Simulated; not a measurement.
Question: PbI2 in space group P6_3mc (No. 186; Pb on 2b, I on 2b, I on 2a) is relaxed with DFT-PBE with PAW potentials. What lattice parameters of the conventional cell result?

Answer: a = 4.674 Å, c = 15.716 Å.

Question: Give the free coordinates with the occupied sites.

Answer: In one choice of origin and axes:

```csv
atom,site,symmetry,x,y,z
Pb,2b,3m.,0.3333,0.6667,0.0000
I,2b,3m.,0.3333,0.6667,0.3817
I,2a,3m.,0.0000,0.0000,0.1183
```

Question: Is it a metal or does it have a gap at this level?

Answer: A gap of 2.45 eV, indirect.

The workflow started from an entry of the Crystallography Open Database (COD), which files this formula under 4 space groups. It is not the phase usual at ambient conditions (space group No. 164). Symmetry was held in the PBE relaxation; whether a distortion lowers the energy is not shown. The volume lies over 15 % above that of the usual cell of this phase: another minimum, or an error of the functional. A crystal of weakly bound layers computed without a dispersion correction: the cell and the soft elastic constants depend strongly on that. Spin–orbit coupling is left out wherever it is not named.

Potentials: the later of the program's two PAW sets.
